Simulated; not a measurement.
### Question
LaSi2 in space group I4_1/amd (No. 141; La on 4b, Si on 8e) is relaxed with PBEsol (plane waves, PAW). What lattice parameters of the conventional cell result?

### Answer
a = 4.257 Å, c = 13.899 Å.

### Question
Give the free coordinates with the occupied sites.

### Answer
In one choice of origin and axes:

```csv
atom,site,symmetry,x,y,z
La,4b,-4m2,0.0000,0.0000,0.5000
Si,8e,2mm.,0.0000,0.0000,0.0846
```

### Question
Is it a metal or does it have a gap at this level?

### Answer
No gap at this level.

The workflow started from a Materials Project entry (that database holds measured and hypothetical structures alike); the Crystallography Open Database files this formula in space group No. 141, but the cells were not matched. Its standing as an ambient phase is unchecked. The PBEsol relaxation kept the symmetry of its start; its stability against distortions is not shown here. Scalar-relativistic: spin–orbit coupling is off unless named, which matters more the heavier the elements.

Potentials: the later of the program's two PAW sets.
